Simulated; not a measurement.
### Question
YAs (rock salt, space group No. 225) is relaxed with the unnamed program at the PBE level (PAW). What lattice parameters of the conventional cell result?

### Answer
a = 5.825 Å.

### Question
Is it a metal or does it have a gap at this level?

### Answer
No gap at this level.

Space group Fm-3m (rock salt). The first step of the workflow began from a Materials Project structure, measured or hypothetical; the Crystallography Open Database files this formula in space group No. 225, but the cells were not matched. Whether it is the stable phase at ambient conditions was not checked. Symmetry was held in the PBE relaxation; whether a distortion lowers the energy is not shown. The run is not spin-polarised. Scalar-relativistic: spin–orbit coupling is off unless named, which matters more the heavier the elements.

Potentials: the earlier of the program's two PAW sets.
